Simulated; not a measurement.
Input deck for the program, then the block of the output on the nuclei.

The start is a measured structure from the Crystallography Open Database (COD).

```yaml
crystal:
  lattice:
    - [7.269, 0.0, 0.0]
    - [0.0, 6.361, 0.0]
    - [-3.5356886885, 0.0, 11.8935852247]
  atoms:
    - { symbol: Ga, position: [0.37694, 0.42246, 0.33157] }
    - { symbol: Ga, position: [0.37694, 0.57754, 0.83157] }
    - { symbol: Ga, position: [0.63305, 0.92434, 0.32399] }
    - { symbol: Ga, position: [0.63305, 0.07566, 0.82399] }
    - { symbol: Ga, position: [0.49941, 0.75118, 0.56557] }
    - { symbol: Ga, position: [0.49941, 0.24882, 0.06557] }
    - { symbol: Ga, position: [0.12557, 0.9373, 0.32184] }
    - { symbol: Ga, position: [0.12557, 0.0627, 0.82184] }
    - { symbol: Sn, position: [0.97536, 0.61994, 0.51941] }
    - { symbol: Sn, position: [0.97536, 0.38006, 0.01941] }
    - { symbol: S, position: [0.08686, 0.2716, 0.25932] }
    - { symbol: S, position: [0.08686, 0.7284, 0.75932] }
    - { symbol: S, position: [0.73497, 0.9353, 0.51663] }
    - { symbol: S, position: [0.73497, 0.0647, 0.01663] }
    - { symbol: S, position: [0.60834, 0.2634, 0.26093] }
    - { symbol: S, position: [0.60834, 0.7366, 0.76093] }
    - { symbol: S, position: [0.34244, 0.7551, 0.25035] }
    - { symbol: S, position: [0.34244, 0.2449, 0.75035] }
    - { symbol: S, position: [0.21707, 0.9308, 0.51492] }
    - { symbol: S, position: [0.21707, 0.0692, 0.01492] }
    - { symbol: S, position: [0.85827, 0.7348, 0.27548] }
    - { symbol: S, position: [0.85827, 0.2652, 0.77548] }
    - { symbol: S, position: [0.4936, 0.4135, 0.51695] }
    - { symbol: S, position: [0.4936, 0.5865, 0.01695] }
kpoints:
  mp_grid: { grid: [4, 5, 3] }
scf:
  occupations: { method: fermi_dirac, width: 0.02 }
hamiltonian:
  xc: pbe
  pseudopotentials: { kind: paw }
output:
  forces: true
  stress: true
  populations: true
  efg:
    quadrupole_moments_barn: { Ga: 0.107, Sn: -0.132, S: -0.0694 }
    contact_densities: true
  write_density: true
  write_potential: true
  elf: true
  volumetric_format: npy
relax:
  f_tol: 0.02
  max_steps: 60
```

The quadrupole moment typed for Sn is that of the 23.9 keV Mössbauer state of ¹¹⁹Sn; the ground state has I = 1/2 and no quadrupole moment.

```sh
dft run input.yaml --threads 2 --pin off --max-ram 5120MiB --backend cpu --events-out ev --progress --plain --runs-dir out
```

The run relaxes the ions first, and the block belongs to the relaxed positions.

Of the output, the block on the nuclei alone is shown; the set-up, the SCF iterations, energies, forces and stress are cut. One atom of each set with nearly equal values is shown.

```
--- PAW observables at the nuclei: V_zz in 10²¹ V/m², potentials from the cell's mean, atoms counted from 1 ---
  atom   1  Ga V_zz =    -5.922958   η = 0.5741   by run symmetry: allowed   C_q = -15.3242 MHz
            electrostatic potential = -4128.536749 V   contact ρ = 187409.481677 e/Å³
  atom   3  Ga V_zz =    -2.408395   η = 0.9805   by run symmetry: allowed   C_q = -6.2311 MHz
            electrostatic potential = -4128.378467 V   contact ρ = 187409.038295 e/Å³
  atom   5  Ga V_zz =    +4.347926   η = 0.9534   by run symmetry: allowed   C_q = +11.2492 MHz
            electrostatic potential = -4128.549172 V   contact ρ = 187409.004921 e/Å³
  atom   7  Ga V_zz =    -3.179461   η = 0.7904   by run symmetry: allowed   C_q = -8.2261 MHz
            electrostatic potential = -4128.499406 V   contact ρ = 187409.236366 e/Å³
  atom   9  Sn V_zz =   -13.607361   η = 0.3903   by run symmetry: allowed   C_q = +43.4312 MHz
            electrostatic potential = -8168.258334 V   contact ρ = 1236479.961554 e/Å³
  atom  11  S  V_zz =   -11.741605   η = 0.4454   by run symmetry: allowed   C_q = +19.7034 MHz
            electrostatic potential = -1632.459972 V   contact ρ = 19768.926076 e/Å³
  atom  13  S  V_zz =    -5.444228   η = 0.6405   by run symmetry: allowed   C_q = +9.1359 MHz
            electrostatic potential = -1632.188428 V   contact ρ = 19769.969430 e/Å³
  atom  15  S  V_zz =    -8.855298   η = 0.1106   by run symmetry: allowed   C_q = +14.8599 MHz
            electrostatic potential = -1632.030045 V   contact ρ = 19768.643344 e/Å³
  atom  17  S  V_zz =    -8.170880   η = 0.0842   by run symmetry: allowed   C_q = +13.7114 MHz
            electrostatic potential = -1631.903511 V   contact ρ = 19769.071659 e/Å³
  atom  19  S  V_zz =    -6.052924   η = 0.8029   by run symmetry: allowed   C_q = +10.1573 MHz
            electrostatic potential = -1632.275580 V   contact ρ = 19769.817278 e/Å³
  atom  21  S  V_zz =    +7.988152   η = 0.9500   by run symmetry: allowed   C_q = -13.4048 MHz
            electrostatic potential = -1632.491848 V   contact ρ = 19769.901412 e/Å³
  atom  23  S  V_zz =   -12.237181   η = 0.5987   by run symmetry: allowed   C_q = +20.5350 MHz
            electrostatic potential = -1632.801566 V   contact ρ = 19769.565510 e/Å³
```

The relaxation (3 steps) took 6.5 min of wall time (13 min of CPU time) and 2.1 GiB at its peak, on 2 threads of Intel Xeon Processor @ 2.50GHz (Skylake/Cascade Lake) (x86_64; 62 cores open to the job, memory cap 5.0 GiB, no GPU), a shared host with a load of 0.8 a core.

Without spin–orbit coupling (the program notes it for Sn) the gradients can shift by some per cent, and by up to a factor of two, as the program warns.
